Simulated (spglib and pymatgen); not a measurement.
Space group P6₃/mmc (No. 194); a = b = 3.114 Å, c = 11.252 Å, α = β = 90.00°, γ = 120.00°

```
atom  site  symmetry       x       y       z
----  ----  --------  ------  ------  ------
V       4f       3m.  0.3333  0.6667  0.0919
As      2d      -6m2  0.6667  0.3333  0.2500
C       2a      -3m.  0.0000  0.0000  0.0000
```

### Question
Describe the stacking of atomic layers parallel to (001) and the surface mesh of an ideal cut.

### Answer
Surface mesh 3.114 Å × 3.114 Å, angle 120.0°, area 8.40 Å². The stacking repeats (up to a lateral shift) every 11.252 Å. Layers (atoms within 0.1 Å grouped), per mesh:

```json
[
 {"layer": "1", "height (Å)": "0.00", "atoms": "As", "gap to next (Å)": "1.78"},
 {"layer": "2", "height (Å)": "1.78", "atoms": "V", "gap to next (Å)": "1.03"},
 {"layer": "3", "height (Å)": "2.81", "atoms": "C", "gap to next (Å)": "1.03"},
 {"layer": "4", "height (Å)": "3.85", "atoms": "V", "gap to next (Å)": "1.78"},
 {"layer": "5", "height (Å)": "5.63", "atoms": "As", "gap to next (Å)": "1.78"},
 {"layer": "6", "height (Å)": "7.40", "atoms": "V", "gap to next (Å)": "1.03"},
 {"layer": "7", "height (Å)": "8.44", "atoms": "C", "gap to next (Å)": "1.03"},
 {"layer": "8", "height (Å)": "9.47", "atoms": "V", "gap to next (Å)": "1.78"}
]
```

Coordinates from mp-10046 of the Materials Project (computed, not measured). (spglib and pymatgen; tolerance 0.01 Å.)
